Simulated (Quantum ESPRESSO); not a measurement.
Cs$_{2}$NaBiBr$_{6}$: field gradients at the nuclei

```
BiCs2NaBr6
1.0
    0.00000     5.82507     5.82507
    5.82507     0.00000     5.82507
    5.82507     5.82507     0.00000
Cs Na Bi Br
2 1 1 6
Cartesian
  8.73761   8.73761   8.73761
  2.91254   2.91254   2.91254
  5.82507   5.82507   5.82507
  0.00000   0.00000   0.00000
  2.87246   5.82507   5.82507
  8.77768   5.82507   5.82507
  5.82507   2.87246   5.82507
  5.82507   8.77768   5.82507
  5.82507   5.82507   2.87246
  5.82507   5.82507   8.77768
```
The geometry is a computed Materials Project entry, not a measured one. It is Cs2NaBiBr6 in Fm-3m; whether this form has been observed was not checked. Stability against distortions was not tested.

Principal values are ordered |Vxx| ≤ |Vyy| ≤ |Vzz|, η = (Vxx − Vyy)/Vzz, and C_Q = eQVzz/h is given by its size. Cores are frozen. Against all-electron runs on small test molecules, this scheme's |Vzz| missed by −5 % on Br.

Quadrupole moments taken as inputs (sizes, barn, from the tables of PySCF and pymatgen): ¹³³Cs 0.00343, ²³Na 0.104, ²⁰⁹Bi 0.516, ⁷⁹Br 0.313.

Question: What do the calculations give at each independent site (field gradients by a PBE PAW density (pw.x of a modified build of Quantum ESPRESSO, JTH datasets) with the all-electron reconstruction of Petrilli and co-workers, 30 Ha, k-mesh 4×4×4 through Γ)?…

Answer: 
```tsv
site	site symmetry	Vzz (10²¹ V/m²)	η_Q	∣C_Q∣ (MHz)
Cs (atoms 1, 2)	-43m	0	–	0 (¹³³Cs)
Na (atom 3)	m-3m	0	–	0 (²³Na)
Bi (atom 4)	m-3m	0	–	0 (²⁰⁹Bi)
Br (atoms 5, 6, 7, 8, 9, 10)	4mm	22.54	0.00	171 (⁷⁹Br)
```
